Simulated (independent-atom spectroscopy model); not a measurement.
## SmSi₃Ir: ion backscattering

Material: SmSi₃Ir, density 8.125 g/cm³ (from a DFT-relaxed cell). Simulated ion backscattering from a thin film (Rutherford cross sections with L'Ecuyer screening, mean atomic weights, no energy loss or resonances); ideal resolution, and atoms about as light as the ion give no peak.

Input settings:

```yaml
task: "rbs"
elements: ["Sm", "Si", "Ir"]
counts: [1, 3, 1]
density: 8.125   # g/cm^3
ion: "He"
ion_energy: 1.5   # MeV
scattering_angle: 170   # deg
```

Conditions: 1.5 MeV ⁴He ions, scattering angle 170°.

```tsv
energy (keV)	assignment	relative intensity	kinematic factor	cross section (b/sr)
849	Si	9.7	0.5657	0.439
1350	Sm	65.2	0.8997	8.83
1381	Ir	100.0	0.9207	13.6
```
